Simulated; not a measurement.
## RaS (WC-type structure)

Computed with an electronic-structure code (plane waves, PAW, 600 eV cutoff): PBEsol, scalar-relativistic, no spin polarisation, 6×6×6 k-mesh, Gaussian smearing of 0.05 eV; PAW files: the program's generated set soft_2.

```xyz
2
Lattice="4.4136 0.0000 0.0000 -2.2068 3.8223 0.0000 0.0000 0.0000 4.0266" Properties=species:S:1:pos:R:3 pbc="T T T"
Ra    0.0000    0.0000    0.0000
S     2.2068    1.2741    2.0133
```

This is a trial structure: the heavier alkaline earths' oxides and chalcogenides take the rock-salt structure.

Cell and atoms are those of this level's equilibrium.

The cell has space group P-6m2 (read at 0.01 Å). In it the stress is 0.03, 0.03, -0.04, 0.00, 0.00, 0.00 GPa and the largest force component 0.000 eV/Å. Each change below starts from this cell, without further relaxation. Stress is in GPa, positive in compression, in the order xx, yy, zz, yz, xz, xy; energies are counted from the cell above.

What happens when atom 2 (S) is moved by 0.08 Å along z?

The energy changes by 6.6 meV per cell, and the force on it along the shift is -0.165 eV/Å (−F/u = 2.06 eV/Å²). Stress: 0.11, 0.11, 0.03, 0.00, 0.00, 0.00. The gap on the mesh goes from 1.89 eV to 1.95 eV.
| atom | Fx (eV/Å) | Fy | Fz |
| --- | --- | --- | --- |
| Ra1 | 0.000 | 0.000 | 0.165 |
| S2 | 0.000 | 0.000 | -0.165 |
In a harmonic crystal the energy would rise by −½F·u = ½ × 2.06 × 0.08² eV = 6.6 meV, which matches.

What stress follows from an engineering strain of -1 % in xy, atoms carried along?

0.03, 0.03, -0.04, 0.00, 0.00, 0.17 GPa; the energy changes by 0.4 meV per cell.
```
atom  Fx (eV/Å)     Fy     Fz
 Ra1     -0.021  0.000  0.000
  S2      0.021  0.000  0.000
```
The change of the stress over the strain gives a clamped-atom stiffness of about 16.9 GPa for this component.

Kohn–Sham gaps of semilocal functionals lie under measured ones, often by a third or more. Scalar-relativistic only: spin–orbit splittings of the heavy atoms' levels are missing.

Timing: 3 timed runs behind this (PBEsol single point; inputs of 2 atoms) took 2.2 to 7.8 s of wall time each, on 4 threads of Arm Neoverse V2. Launch command: `dft run input.yaml --threads 4 --pin off --max-ram 4096MiB --backend cpu --events-out ev --progress --plain --runs-dir out`. The hosts were shared, and the program was a development build.
